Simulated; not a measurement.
MoP (WC type, space group P-6m2)

```xyz
4
Lattice="6.4816 0.0000 0.0000 -1.6204 2.8066 0.0000 0.0000 0.0000 3.1954" Properties=species:S:1:pos:R:3 pbc="T T T"
Mo     6.4816     0.0000     0.0000
Mo     1.6204     2.8066     0.0000
P      1.6204     0.9355     1.5977
P      4.8612     0.9355     1.5977
```

The atoms are displaced by Q × the pattern below (from a DFPT mode at M = (0.5, 0.0, 0.0), largest move 1; Q in Å), at fixed cell. (q is in reciprocal vectors of the primitive cell; the cell shown is doubled to hold the pattern.)

```csv
atom,x,y,z
Mo1,0.000,0.000,-0.132
Mo2,0.000,0.000,0.132
P3,0.000,0.000,-1.000
P4,0.000,0.000,1.000
```

Level of theory: PBE (plane waves to 420 eV, PAW, scalar-relativistic). k mesh 8×16×15 (Γ-centred), Fermi-Dirac smearing 0.05 eV. Energies are smeared free energies. With partly filled bands, energies and forces of such displacements shift with the k mesh and the smearing. MoP is run without spin polarisation. MoP was relaxed with its symmetry unable to fall. The zero of ΔE is the undisplaced structure. The last digit holds for this mesh only.

| Q (Å) | ΔE (meV/cell) |
|---|---|
| -0.1000 | 139.9 |
| -0.0833 | 96.9 |
| -0.0667 | 61.9 |
| -0.0500 | 34.8 |
| -0.0333 | withheld |
| -0.0167 | 3.9 |
| 0.0000 | 0.0 |
| 0.0167 | 3.9 |
| 0.0333 | withheld |
| 0.0500 | 34.8 |
| 0.0667 | 61.9 |
| 0.0833 | 96.9 |
| 0.1000 | 139.9 |

Fit an even polynomial form (powers 2, 4) to the given rows and predict ΔE at Q = -0.0333.

Least squares on the 11 given rows: ΔE = (13880)·Q² + (11120)·Q⁴, in meV/cell with Q in Å; root-mean-square residual 0.04 meV/cell. At -0.0333 the fit gives 15.4 meV/cell; the calculation gives 15.4 meV/cell, the same to the digits shown. The quadratic term alone would give 15.4 meV/cell.

(A displaced cell: forces are minus the slopes of the energy, force constants its curvatures, and phonons follow from these.)
